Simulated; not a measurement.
Ti₂N:
```cif
data_N2Ti4
_chemical_formula_sum 'Ti4 N2'
_space_group_name_H-M_alt 'P 1'
_space_group_IT_number 1
_cell_length_a 4.93491
_cell_length_b 4.93491
_cell_length_c 3.02286
_cell_angle_alpha 90.000
_cell_angle_beta 90.000
_cell_angle_gamma 90.000
loop_
_space_group_symop_operation_xyz
  'x, y, z'
loop_
_atom_site_label
_atom_site_type_symbol
_atom_site_fract_x
_atom_site_fract_y
_atom_site_fract_z
_atom_site_occupancy
Ti1 Ti 0.79702 0.20298 0.50000 1
Ti2 Ti 0.20298 0.79702 0.50000 1
Ti3 Ti 0.29702 0.29702 0.00000 1
Ti4 Ti 0.70298 0.70298 0.00000 1
N1 N 0.50000 0.50000 0.50000 1
N2 N 0.00000 0.00000 0.00000 1
```

Relaxed with r²SCAN.

Q: Which orbitals make up the states near the Fermi level in r²SCAN in a plane-wave PAW code?

A: Within 0.5 eV of the Fermi level: Ti 3d 91 %. Projections are on Löwdin-orthogonalised atomic valence shells; empty p or d shells of many metals are not among them.

Q: Tabulate the density of states.

A: States/eV per cell of 6 atoms, in 0.25 eV bins, energy from the Fermi level.

```csv
E (eV),total,Ti 3d,N 2p,Ti 4s
-7.00,0.00,0.00,0.00,0.00
-6.75,2.45,0.65,1.39,0.29
-6.50,4.17,1.03,2.35,0.58
-6.25,6.43,1.45,3.69,0.95
-6.00,3.09,0.67,1.85,0.42
-5.75,2.89,0.75,1.73,0.27
-5.50,4.29,1.10,2.74,0.29
-5.25,6.44,1.66,4.32,0.26
-5.00,8.64,2.22,6.04,0.11
-4.75,3.97,0.91,2.87,0.05
-4.50,4.32,0.78,3.32,0.03
-4.25,0.84,0.16,0.65,0.01
-4.00,0.41,0.09,0.29,0.02
-3.75,0.19,0.06,0.08,0.03
-3.50,0.21,0.10,0.02,0.07
-3.25,0.32,0.16,0.03,0.10
-3.00,0.44,0.24,0.04,0.14
-2.75,0.60,0.33,0.05,0.18
-2.50,0.80,0.47,0.06,0.24
-2.25,1.15,0.70,0.07,0.32
-2.00,1.60,1.06,0.08,0.39
-1.75,4.37,3.37,0.15,0.67
-1.50,6.33,5.36,0.17,0.55
-1.25,7.90,6.58,0.12,0.57
-1.00,4.58,3.77,0.11,0.30
-0.75,3.80,3.28,0.09,0.19
-0.50,3.65,3.27,0.10,0.14
-0.25,2.78,2.54,0.09,0.09
0.00,2.74,2.48,0.11,0.10
0.25,2.44,2.20,0.11,0.09
0.50,3.17,2.89,0.12,0.09
0.75,4.16,3.82,0.15,0.10
1.00,5.95,5.49,0.23,0.10
1.25,4.65,4.25,0.23,0.07
1.50,4.72,4.36,0.18,0.09
1.75,5.84,5.48,0.17,0.09
2.00,6.09,5.76,0.16,0.07
2.25,7.80,7.32,0.26,0.08
2.50,8.15,7.67,0.28,0.06
2.75,7.24,6.86,0.22,0.06
3.00,6.95,6.63,0.16,0.08
3.25,6.90,6.58,0.16,0.07
3.50,5.42,4.84,0.32,0.11
```

Space group P4_2/mnm (anti-rutile). The first step of the workflow began from a Materials Project structure, measured or hypothetical; the Crystallography Open Database files this formula in space group No. 136, but the cells were not matched. Whether it is the stable phase at ambient conditions was not checked. The r²SCAN relaxation kept the symmetry of its start; whether a distortion lowers the energy is not shown. No spin polarisation was allowed.

Potentials: the later of the program's two PAW sets.
